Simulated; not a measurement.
ZnSe as a free-standing sheet: computed properties

ZnSe:
```
CELL_PARAMETERS angstrom
      4.04943     0.00000     0.00000
     -2.02471     3.50691     0.00000
      0.00000     0.00000    26.00000
ATOMIC_POSITIONS crystal
  Zn 0.33333 0.66667 0.50000
  Se 0.66667 0.33333 0.50000
```
The layer is periodic in x and y and isolated along z.

Method: DFT-r²SCAN+D4 with PAW potentials. Lattice and atoms are relaxed at this level; other levels are named.

### Structure

```yaml
In-plane lattice: a = 4.049 Å
distance_between_the_outermost_nuclei: 0.00 Å
```

### Electronic structure

```yaml
band_gap: 2.48 eV (direct)
valence_band_maximum: at Γ
conduction_band_minimum: at Γ
Ionisation potential (Kohn–Sham): 6.18 eV
Electron affinity (Kohn–Sham): 3.71 eV
Electron effective mass, in the valley at Γ: 0.13 mₑ
Hole effective mass, in the valley at Γ: "band 1: 0.65 mₑ; band 2: 0.12 mₑ"
Electron effective mass with spin–orbit coupling, in the valley at Γ: 0.13 mₑ
Hole effective mass with spin–orbit coupling, in the valley at Γ: 0.20 mₑ
Gap with spin–orbit coupling: 2.37 eV
HSE06 gap on the r²SCAN+D4 cell: 3.10 eV
HSE06 ionisation potential: 6.53 eV
```

Space group P-6m2 (flat honeycomb). The layer was typed in or built on a layer type; whether it exists free-standing was not checked. It is flat by the symmetry kept. The cell was relaxed with r²SCAN+D4 under the symmetry of its start; whether a distortion lowers the energy is not shown. Scalar-relativistic: spin–orbit coupling is off unless named, which matters more the heavier the elements.

Potentials: the later of the program's two PAW sets.
